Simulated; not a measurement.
Consider the following.

GaN:
```cif
data_Ga3N3
_chemical_formula_sum 'Ga3 N3'
_space_group_name_H-M_alt 'P6422'
_space_group_IT_number 181
_space_group_name_Hall 'P 64 2 (0 0 2)'
_cell_length_a 3.13669
_cell_length_b 3.13669
_cell_length_c 7.39584
_cell_angle_alpha 90.000
_cell_angle_beta 90.000
_cell_angle_gamma 120.000
loop_
_atom_site_label
_atom_site_type_symbol
_atom_site_symmetry_multiplicity
_atom_site_Wyckoff_symbol
_atom_site_fract_x
_atom_site_fract_y
_atom_site_fract_z
_atom_site_occupancy
Ga1 Ga 3 d 0.50000 0.00000 0.50000 1
N1 N 3 c 0.50000 0.00000 0.00000 1
```

This is the PBE+D3(BJ)-relaxed structure.

**Question.** All from the unnamed program at the PBE+D3(BJ) level (PAW), unless another level is named. Predict the formation energy from the elements (no fitted shifts).

**Answer.** -16 kJ/mol of atoms.

**Question.** And the gap with spin–orbit coupling?

**Answer.** 1.38 eV.

**Question.** And the weight of the conduction-edge state by species (Voronoi cells)?

**Answer.** N 50 %, Ga 50 %.

Space group P6_422. The start of the workflow was typed in or built on a structure type; neither database checked (COD, Materials Project) lists it. It is not the phase usual at ambient conditions (space group No. 186, 216). The cell was relaxed with PBE+D3(BJ) under the symmetry of its start; whether a distortion lowers the energy is not shown. The volume moved by -22 % from the start of the relaxation. The references are the lowest solids computed at this level, not always the standard phases (solids in place of the gases). Scalar-relativistic: spin–orbit coupling is off unless named, which matters more the heavier the elements.

Potentials: the later of the program's two PAW sets.
